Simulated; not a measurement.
The relaxed structure here is a generated cell of Ga: the first start was made by placing the elements on the sites of a structure type, and the end was not matched to a known phase here, so it may be hypothetical. Known forms of Ga include space group No. 64.

A relaxed structure of Ga. Space group Immm (No. 71). Level of theory: r2SCAN (plane waves to 500 eV, PAW, scalar-relativistic).

```xyz
2
Lattice="-1.3726 2.0027 3.6932 1.3726 -2.0027 3.6932 1.3726 2.0027 -3.6932" Properties=species:S:1:pos:R:3 pbc="T T T"
Ga     0.0000     0.0000     6.1341
Ga     0.0000     0.0000     1.2523
```

For Ga, the volume per atom is 20.30 Å³ and the band gap is no gap (metallic). The density of states at the Fermi level is about 0.30 states/eV/atom (0.05 eV Fermi–Dirac broadening, 20×20×20 k-mesh) and the shortest distances is Ga–Ga 2.50 Å. The k-mesh is 20×20×20.

No spin polarisation in the result.

It was reached from a disturbed copy of a P6/mmm (No. 191) cell, against which it lies -0.13 eV/atom.
